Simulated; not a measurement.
RuW:
```yaml
crystal:
  lattice:
    - [1.37491, -4.97981, 0.00000]
    - [1.37491, 4.97981, 0.00000]
    - [0.00000, 0.00000, 4.28998]
  atoms:
    - { symbol: W, position: [0.67193, 0.32807, 0.25000] }
    - { symbol: Ru, position: [0.93156, 0.06844, 0.25000] }
    - { symbol: W, position: [0.32807, 0.67193, 0.75000] }
    - { symbol: Ru, position: [0.06844, 0.93156, 0.75000] }
```

Relaxed with DFT-PBEsol with PAW potentials. Indices refer to the conventional cell of Cmcm, a = 2.7498 Å, b = 9.9596 Å, c = 4.2900 Å, α = β = γ = 90.00°.

Question: Simulate the powder diffraction pattern (Mo Kα, λ = 0.71073 Å; lines above 1 %) up to 2θ = 45°.

Answer: Simulated powder pattern, Mo Kα, λ = 0.71073 Å (kinematic, ideal powder, no thermal factors, no anomalous dispersion; the 30 strongest lines at most, above 1 %, up to 2θ = 45°):

```csv
2θ (°),d (Å),I/Imax (%),hkl
8.18,4.980,4.1,(020)
12.55,3.250,16,(021)
16.41,2.490,5.6,(040)
18.13,2.255,100,(111)
19.00,2.153,77,(041)
19.07,2.145,43,(002)
19.32,2.118,45,(130)
21.57,1.899,9.2,(131)
25.26,1.625,3.5,(042)
25.45,1.613,14,(150)
27.22,1.510,2.9,(151)
27.28,1.507,35,(132)
29.96,1.375,12,(200)
31.41,1.313,2.5,(062)
32.00,1.289,14,(152)
32.60,1.266,2.9,(221)
32.67,1.264,5.0,(170)
32.80,1.259,18,(113)
33.17,1.245,5.4,(080)
33.31,1.240,15,(043)
34.09,1.212,14,(171)
34.58,1.196,4.8,(081)
35.72,1.159,24,(241)
35.76,1.158,13,(202)
38.10,1.089,6.1,(172)
38.54,1.077,6.6,(082)
38.70,1.072,5.2,(004)
41.70,0.998,2.9,(191)
43.61,0.957,7.8,(134)
44.08,0.947,6.1,(173)
```

The start of the workflow was typed in or built on a structure type; neither database checked (COD, Materials Project) lists it. Whether it is the stable phase at ambient conditions was not checked. The PBEsol relaxation kept the symmetry of its start; whether a distortion lowers the energy is not shown. No spin polarisation was allowed. Its formation energy is positive at this level, so the cell may be metastable or incomplete. Axis ratios of metals converge slowly with the k-mesh, so a and c are less sure than the volume. Spin–orbit coupling is left out wherever it is not named.

Potentials: the earlier of the program's two PAW sets. The files were generated under PBE; for other functionals the program regenerates the frozen cores, and for LDA and PBEsol the local potential too.
